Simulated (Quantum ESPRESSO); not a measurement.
## Band energies of GaAl₃N₄

```
GaAl3N4
1.0
    5.04350     0.00000    -0.00020
    0.00000     3.13010     0.00000
   -0.00357     0.00000     5.41786
N Al Ga
4 3 1
Direct
  0.11113   0.00000   0.66634
  0.12251   0.50000   0.16721
  0.62511   0.50000   0.84026
  0.62317   0.00000   0.32623
  0.50021   0.50000   0.16739
  0.00095   0.50000   0.83490
  0.00105   0.00000   0.33164
  0.49946   0.00000   0.66622
```

PBE (stringent potentials; pw.x of Quantum ESPRESSO, ONCV potentials, scalar-relativistic); path ΓYHCEM1AXH1,MDZ,YD; energies in eV from the valence-band maximum.

```
k (1/Å)  point  band 21  band 22  band 23  band 24  band 25  band 26  band 27  band 28
-------  -----  -------  -------  -------  -------  -------  -------  -------  -------
0.00         Γ    -0.88    -0.74    -0.09    -0.01     0.00     3.57     5.57     6.00
0.58         Y    -1.56    -0.57    -0.55    -0.39    -0.20     5.56     5.85     7.06
0.99              -1.31    -1.02    -0.87    -0.78    -0.54     5.59     5.91     6.88
1.20         H    -1.44    -1.20    -1.15    -1.12    -0.73     5.96     6.24     6.39
1.20         C    -1.44    -1.20    -1.15    -1.12    -0.73     5.96     6.24     6.39
1.60              -1.80    -1.42    -1.34    -1.28    -1.20     6.16     6.39     6.56
2.01              -1.67    -1.40    -1.34    -1.30    -1.14     5.02     5.44     5.45
2.21         E    -1.57    -1.51    -1.42    -1.39    -1.17     4.79     5.21     5.26
2.21        M1    -1.57    -1.51    -1.42    -1.39    -1.17     4.79     5.21     5.26
2.59              -2.63    -1.20    -1.18    -1.16    -0.90     5.79     6.15     6.20
2.79         A    -2.93    -1.18    -1.17    -1.14    -0.88     6.23     6.57     6.60
2.99              -2.23    -1.34    -1.28    -1.00    -0.84     6.30     6.47     6.86
3.39              -1.29    -1.07    -0.96    -0.92    -0.72     5.98     6.38     6.67
3.79         X    -1.29    -0.66    -0.66    -0.32    -0.27     4.93     5.32     5.74
4.18              -1.37    -1.31    -1.20    -0.91    -0.57     5.57     5.82     6.42
4.37        H1    -1.44    -1.20    -1.15    -1.12    -0.73     5.96     6.24     6.39
4.37         M    -1.57    -1.51    -1.42    -1.39    -1.17     4.79     5.21     5.26
4.78              -2.11    -1.55    -1.52    -0.89    -0.76     5.04     5.29     5.72
4.99         D    -2.19    -1.91    -1.83    -0.78    -0.63     5.32     5.71     5.90
5.18              -2.44    -1.82    -1.75    -1.00    -0.90     5.70     5.78     6.12
5.57         Z    -2.89    -1.87    -1.80    -1.54    -1.48     5.78     5.79     7.69
5.57         Y    -1.56    -0.57    -0.55    -0.39    -0.20     5.56     5.85     7.06
5.71              -1.57    -0.68    -0.59    -0.42    -0.35     5.70     6.02     7.27
6.00              -1.92    -1.01    -0.90    -0.79    -0.70     6.26     6.69     7.06
6.29              -2.25    -1.40    -1.33    -0.88    -0.75     5.82     6.07     6.15
6.57         D    -2.19    -1.91    -1.83    -0.78    -0.63     5.32     5.71     5.90
```

The PBE gap is direct, 3.57 eV at Γ.

Spin-orbit splittings are left out.

Geometry relaxed with PBEsol.

The structure is a Materials Project entry; no match was found in the copy of COD used, and its stability was not checked.
